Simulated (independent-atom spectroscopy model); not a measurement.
X-ray reflectivity of TaN / Zr / SrTiO₃

Calculated: specular X-ray reflectivity by Parratt recursion with Névot-Croce roughness and Henke factors; no beam divergence or background; θ is the grazing angle of incidence, not 2θ. Photon energy 8047.8 eV; layers from the top.

| layer | density (g/cm³) | thickness (nm) | roughness of its top (nm) |
| --- | --- | --- | --- |
| TaN | 14.27 | 25.9 | 0.78 |
| Zr | 5.9 | 5.46 | 0.59 |
| SrTiO₃ | 5.12 | substrate | 0.41 |

```
θ (°)  log₁₀ R
 0.08    -0.01
 0.11    -0.02
 0.14    -0.02
 0.17    -0.03
  0.2    -0.03
 0.23    -0.04
 0.26    -0.04
 0.29    -0.05
 0.32    -0.06
 0.35    -0.07
 0.38    -0.09
 0.41    -0.11
 0.44    -0.15
 0.47    -0.26
  0.5    -0.64
 0.53    -0.78
 0.56    -1.01
 0.59    -1.53
 0.62    -1.32
 0.65    -1.35
 0.68    -1.79
 0.71    -2.19
 0.74    -1.82
 0.77    -1.77
  0.8    -2.11
 0.83    -2.80
 0.86    -2.46
 0.89    -2.18
 0.92    -2.28
 0.95    -2.76
 0.98    -3.40
 1.01    -2.82
 1.04    -2.61
 1.07    -2.74
  1.1    -3.22
 1.13    -3.89
 1.16    -3.31
 1.19    -3.06
 1.22    -3.13
 1.25    -3.51
 1.28    -4.33
 1.31    -3.94
 1.34    -3.53
 1.37    -3.48
  1.4    -3.72
 1.43    -4.45
 1.46    -4.83
 1.49    -4.01
 1.52    -3.82
 1.55    -3.95
 1.58    -4.49
 1.61    -6.87
 1.64    -4.55
 1.67    -4.21
  1.7    -4.25
 1.73    -4.63
 1.76    -5.92
 1.79    -5.23
 1.82    -4.70
 1.85    -4.63
```

The reflectivity stays below one half from 0.5° on. Away from its ends the grid shows 9 minima deeper than 0.02 in log₁₀ R, and log₁₀ R is -4.6 at 1.85°.
